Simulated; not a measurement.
The start is a relaxed ZrN cell deformed by the Cartesian strain tensor (xx, yy, zz, yz, xz, xy) = (0.002, -0.007, 0.134, -0.074, -0.003, -0.091). Cell shape, volume and atoms are optimised at zero target pressure with PBEsol (plane waves to 420 eV, PAW, scalar-relativistic). The first steps use a coarse 8×8×9 k-mesh.

Starting cell:
```
ZrN
1.0
   -0.21623     2.09059     2.41151
    2.27267    -0.37783     2.57312
    2.07238     2.05189    -0.17753
N Zr
1 1
Direct
  0.00000   0.00000   0.00000
  0.50000   0.50000   0.50000
```

What pressure does the first self-consistent step give?

-15 GPa (negative: the cell is under tension).

How does the volume change?

-10.2 %, from 13.13 to 11.79 Å³/atom.

Is the parent structure recovered?

The parent structure is recovered, Fm-3m (No. 225).

How do the shortest distances between atoms change?

The closest pairs of elements (up to four, under 3.6 Å), start → end: N–Zr 2.28 → 2.28 Å; Zr–Zr 2.92 → 3.22 Å; N–N 2.92 → 3.22 Å.

Is the relaxed structure metallic? Give its gap.

Zero (metallic).

Relaxed structure:

```cif
data_N4Zr4
_chemical_formula_sum 'N4 Zr4'
_space_group_name_H-M_alt 'Fm-3m'
_space_group_IT_number 225
_space_group_name_Hall '-F 4 2 3'
_cell_length_a 4.55221
_cell_length_b 4.55221
_cell_length_c 4.55221
_cell_angle_alpha 90.000
_cell_angle_beta 90.000
_cell_angle_gamma 90.000
loop_
_atom_site_label
_atom_site_type_symbol
_atom_site_symmetry_multiplicity
_atom_site_Wyckoff_symbol
_atom_site_fract_x
_atom_site_fract_y
_atom_site_fract_z
_atom_site_occupancy
N1 N 4 a 0.00000 0.00000 0.00000 1
Zr1 Zr 4 b 0.50000 0.50000 0.50000 1
```
(The calculation used a cell of 2 atoms; values per cell refer to that cell.)

Final values are on a 18×18×18 k-mesh of the relaxed cell. No spin polarisation in the result. The relaxed primitive cell holds an odd number of electrons. A magnetic state may lie lower.

The run could not lose the symmetry of its start.

All atoms sit on sites fixed by symmetry, so only the cell could relax.
